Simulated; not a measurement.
# Property card for two-dimensional ZrAs4Ge2

ZrAs$_{4}$Ge$_{2}$:
```
CELL_PARAMETERS angstrom
      3.86357     0.00000     0.00000
     -1.93179     3.34595     0.00000
      0.00000     0.00000    47.00000
ATOMIC_POSITIONS crystal
  As 0.33333 0.66667 0.39190
  Ge 0.66667 0.33333 0.41547
  As 0.66667 0.33333 0.46701
  Zr 0.00000 0.00000 0.50000
  As 0.33333 0.66667 0.53299
  Ge 0.33333 0.66667 0.58453
  As 0.66667 0.33333 0.60810
```
Free-standing layer in the xy plane with vacuum along z and no interaction between images.

Method: PBE in a plane-wave PAW code. Lattice and atoms are relaxed at this level; other levels are named.

**Structure**

| Item | Value |
|---|---|
| In-plane lattice | a = 3.864 Å |
| Distance between the outermost nuclei | 10.16 Å |

**Electronic structure**

| Item | Value |
|---|---|
| Electronic character | metallic |
| Work function | 4.57 eV |
| Gap with spin–orbit coupling | none |

Space group P-3m1 (MA2Z4 (octahedral core, outer Z over the far inner Z)-type). The layer was typed in or built on a layer type; whether it exists free-standing was not checked. The PBE relaxation kept the symmetry of its start; its stability against distortions is not shown here. The run is not spin-polarised. Spin–orbit coupling is left out wherever it is not named.

Potentials: the later of the program's two PAW sets.
